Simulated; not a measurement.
# Cs₂TaTlF₆: settings compared

Input:

```yaml
crystal:
  lattice:
    - [0.0, 4.600885, 4.600885]
    - [4.600885, 0.0, 4.600885]
    - [4.600885, 4.600885, 0.0]
  atoms:
    - { symbol: Ta, position: [0.0, 0.0, 0.0] }
    - { symbol: F, position: [0.79, 0.21, 0.21] }
    - { symbol: F, position: [0.21, 0.79, 0.21] }
    - { symbol: F, position: [0.21, 0.79, 0.79] }
    - { symbol: F, position: [0.79, 0.21, 0.79] }
    - { symbol: F, position: [0.21, 0.21, 0.79] }
    - { symbol: F, position: [0.79, 0.79, 0.21] }
    - { symbol: Cs, position: [0.25, 0.25, 0.25] }
    - { symbol: Cs, position: [0.75, 0.75, 0.75] }
    - { symbol: Tl, position: [0.5, 0.5, 0.5] }
  symmetry: { tolerance: 0.0003 }
kpoints:
  mp_grid: { grid: [4, 4, 4], shift: [0, 0, 0] }
magnetization:
  spin_polarized: false
scf:
  occupations: { method: gaussian, width: 0.1454 }
hamiltonian:
  pseudopotentials: { kind: paw }
  xc: r2scan
basis:
  ecutwfc: 500
output:
  forces: true
  stress: true
  eigenvalues: true
  write_density: true
  write_potential: true
  elf: true
  volumetric_format: npy
```

Run with:

```bash
dft run input.yaml --threads 1 --pin off --max-ram 2560MiB --backend cpu --events-out ev --progress --plain --runs-dir out
```

Origin of the cell: a known structure type with other elements, at an estimated volume, so it need not be a known compound.

Output of this run (shortened):

```
Pseudopotentials: kind: paw
Pseudopotential: Ta, paw, valence charge 13, recommended cutoff 500 eV (meta_gga), Ta.paw
Pseudopotential: F, paw, valence charge 7, recommended cutoff 500 eV (meta_gga), F.paw
Pseudopotential: Cs, paw, valence charge 9, recommended cutoff 500 eV (meta_gga), Cs.paw
Pseudopotential: Tl, paw, valence charge 13, recommended cutoff 500 eV (meta_gga), Tl.paw
Functional definition: r2SCAN
  exchange = r2scan_x(k0 = k0, k1 = k1, a1 = a1)
  correlation = r2scan_c
Crystal: 10 atoms, lattice volume = 194.784 Å³
Basis set: ecut = 500 eV, 4957 PW (Γ), exchange–correlation on 192×192×192 points (64 copies of the dense FFT grid, shifted against one another)
Bands: 53, of which v1, the nominal top of the filled ones, is band 43 counted from 1 (42 counted from 0)
[… 15 lines left out …]
Initial density: superposition of atomic densities (neutral atoms: chi_scale 0, normalization atom), corrected by the library's trained network
Functional: x = r2scan, c = r2scan; τ floored in thin density (d = 2e-4 eV/Å³)
SCF iter   1: F=—  HF=-37641.583033 eV  Δρ=1.13e-2  dr2=5.97e-1  dr2_τ=2.72e-1
SCF iter   2: F=—  HF=-37641.715587 eV  Δρ=7.85e-3  dr2=3.01e-1  dr2_τ=4.87e-3  defer=11
SCF iter   3: F=—  HF=-37641.709813 eV  Δρ=6.21e-3  dr2=1.76e-1  dr2_τ=3.27e-3  defer=11
SCF iter   4: F=—  HF=-37641.693421 eV  Δρ=1.61e-3  dr2=5.03e-3  dr2_τ=1.40e-3  defer=11
SCF iter   5: F=—  HF=-37641.694426 eV  Δρ=3.80e-4  dr2=6.75e-4  dr2_τ=1.20e-5  defer=11
SCF iter   6: F=—  HF=-37641.694398 eV  Δρ=7.66e-5  dr2=1.74e-5  dr2_τ=9.92e-7  defer=11
SCF iter   7: F=—  HF=-37641.694251 eV  Δρ=2.03e-5  dr2=1.74e-6  dr2_τ=3.87e-8  defer=11
SCF iter   8: F=—  HF=-37641.694252 eV  Δρ=1.16e-5  dr2=4.84e-7  dr2_τ=1.44e-8  defer=11
SCF iter   9: F=—  HF=-37641.694251 eV  Δρ=6.48e-6  dr2=1.68e-7  dr2_τ=4.42e-9  defer=11
SCF iter  10: F=-37641.694251 eV  HF=-37641.694251 eV  Δρ=2.34e-6  dr2=1.55e-8  dr2_τ=9.03e-10
SCF 1 converged in 10 iterations: F = -37641.694251 eV  dr2 = 1.55e-8
SCF converged after 10 iterations
Free energy (F): -37641.694251 eV
Harris-Foulkes:  -37641.694251 eV  (|F-HF|=6.45e-9)
Internal energy: -37641.538035 eV  (E = F + TS)
E sigma→0 (E₀):  -37641.616143 eV
Entropy (-TS):   -0.156216 eV (-15.622 meV/atom)
Fermi energy:    10.382600 eV
--- Per-component energies (eV) ---
  E_band       = -569.306405
  E_kinetic    = 2248.377584
  E_local      = -7072.093611  (includes V_loc(G=0)·N_el)
  E_nonlocal   = 829.159593
  E_hartree    = 2774.133566
  E_xc         = -1228.847778
  E_vxc        = -1357.428932  (∫ρ·V_xc dr)
  E_paw        = -30018.393726  (= ΣΔE_a)
  E_vpaw       = -853.059663  (= ΣTr[D̂ρ^β])
  E_aug_tail   = 0.006331  (compensation charges beyond the density's cutoff)
  E_vtau       = 87.469711  (kinetic-family band-sum trace: ∫τ·v_τ [+ j·A + Jᵃ·Aᵃ] dr)
  E_ewald      = -5174.074884
  E_core_change = 0.194890  (= ΣΔE_core)
  E_smearing   = -0.156216  (= −TS)
  Σ components = -37641.694251   (vs F -37641.694251, Δ=0.00e0)
--- Forces (eV/Å), atoms counted from 1 ---
  atom   1  Ta     0.000000    -0.000000     0.000000
[… 4 lines left out …]
  atom   6  F     -0.000000     0.000000     1.299609
  atom   7  F     -0.000000     0.000000    -1.299609
  atom   8  Cs     0.000000     0.000000    -0.000000
  atom   9  Cs    -0.000000     0.000000     0.000000
  atom  10  Tl     0.000000     0.000000     0.000000
  max |Σ_I F_I| component: 4.44e-16 eV/Å
--- Stress (GPa, compression-positive) ---
        9.223288       0.000000      -0.000000
        0.000000       9.223288       0.000000
       -0.000000       0.000000       9.223288
  P = ⅓ Tr σ = 9.2233 GPa (92.233 kbar)
```

The same input was run again with these changes:

1. `scf.n_extra_bands` default → 8; `scf.lower_state_search` default → light
2. `basis.ecutwfc` 500 → "500 eV"
3. `scf.initial_density.chi_scale` default → 0.1; `scf.eigensolver.kind` default → davidson
4. `total_charge` default → 0.5; `scf.max_iter` default → 100

| run | end | SCF iterations | P (GPa) | max force component (eV/Å) | moment (μB) | ΔE(σ→0) (meV/atom) |
| --- | --- | --- | --- | --- | --- | --- |
| base | converged | 10 | 9.22 | 1.300 | – | 0 |
| 1 | converged | 10 | 9.22 | 1.300 | – | 0.00 |
| 2 | converged | 10 | 9.22 | 1.300 | – | 0.00 |
| 3 | converged | 12 | 9.22 | 1.300 | – | 0.00 |
| 4 | converged | 10 | – | 1.244 | – | – |

Energies are compared only where functional, datasets, charge and starting cell are the same.

Not properties of the system: run 4 (a charge that the system can't hold).

Caveats of the base run: no moments, though an odd count or open d shells may carry them; no spin-orbit coupling, though heavy elements are present.

Run 4: charged cell with a uniform background, whose pressure depends on convention.

The base run took 16 s of wall time on 1 CPU thread(s) of a shared host, from the program's own first density.
